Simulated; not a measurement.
Relaxed VN (rock salt):

```xyz
2
Lattice="0.0000 2.0584 2.0584 2.0584 0.0000 2.0584 2.0584 2.0584 0.0000" Properties=species:S:1:pos:R:3 pbc="T T T"
N      0.0000     0.0000     0.0000
V      2.0584     2.0584     2.0584
```

Scan: atom 2 (V, nearest neighbour N at 2.058 Å; its periodic images, 2.9 Å or more away, move with it) is displaced along Cartesian [110], direction (0.707, 0.707, 0.000) in Cartesian axes, by s. The other atoms stay.

The numbers are results of PBE (plane waves to 420 eV, PAW, scalar-relativistic), not measurements. k mesh 16×16×16 (Γ-centred), Fermi-Dirac smearing 0.05 eV. The energy includes the smearing's −TS. With partly filled bands, energies and forces of such displacements shift with the k mesh and the smearing. VN is run without spin polarisation. VN was relaxed with its symmetry unable to fall. The zero of ΔE is the undisplaced structure.

Successive frames, forces in eV/Å:

```
frame        ΔE (meV/cell)                F on N1                  F on V2
-----------  -------------  ---------------------  -----------------------
s = 0.328 Å            390  (1.926, 1.926, 0.000)  (-1.926, -1.926, 0.000)
s = 0.246 Å            202  (1.316, 1.316, 0.000)  (-1.316, -1.316, 0.000)
s = 0.164 Å             80  (0.783, 0.783, 0.000)  (-0.783, -0.783, 0.000)
```

### Question
What are the energy and the forces in the next frame, s = 0.082 Å?

### Answer
ΔE (meV/cell) = 18.

```json
[
 {"atom": "N1", "Fx": "0.318", "Fy": "0.318", "Fz": "0.000"},
 {"atom": "V2", "Fx": "-0.318", "Fy": "-0.318", "Fz": "0.000"}
]
```

(For displaced atoms, the force is minus the slope of the energy, and its curvature is a force constant, which sets phonon frequencies.)
